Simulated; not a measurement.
Given:

B2O3:
```
CELL_PARAMETERS angstrom
      4.34252     0.00000     0.00000
     -2.17126     3.76073     0.00000
      0.00000     0.00000     8.39010
ATOMIC_POSITIONS crystal
  B  0.77030 0.60254 0.77528
  B  0.39746 0.16775 0.10862
  B  0.83225 0.22970 0.44195
  B  0.60254 0.77030 0.22472
  B  0.16775 0.39746 0.89138
  B  0.22970 0.83225 0.55805
  O  0.14370 0.54574 0.46200
  O  0.45426 0.59796 0.79533
  O  0.40204 0.85630 0.12866
  O  0.54574 0.14370 0.53800
  O  0.59796 0.45426 0.20467
  O  0.85630 0.40204 0.87134
  O  0.00000 0.84006 0.66667
  O  0.15994 0.15994 0.00000
  O  0.84006 0.00000 0.33333
```

This is the r²SCAN-relaxed structure. Cartesian axes are those of the cell as given.

Problem. All from r²SCAN in a plane-wave PAW code, unless another level is named. Give the smallest direct gap on the standard path.

Solution. 7.59 eV.

Problem. Give the band gap.

Solution. 7.35 eV (indirect).

Problem. And the formation energy from the elements (no fitted shifts)?

Solution. -2.52 eV/atom.

Problem. Give the valence-band maximum.

Solution. off the standard path, at k = (-0.115, 0.448, 0.427).

Problem. Give the conduction-band minimum.

Solution. at A.

Space group P3_121. The workflow started from a Materials Project entry (that database holds measured and hypothetical structures alike); the Crystallography Open Database files this formula in space group No. 152, but the cells were not matched. Whether it is the stable phase at ambient conditions was not checked. The r²SCAN relaxation kept the symmetry of its start; its stability against distortions is not shown here. The references are the lowest solids computed at this level, not always the standard phases (solids in place of the gases).

Potentials: the earlier of the program's two PAW sets.
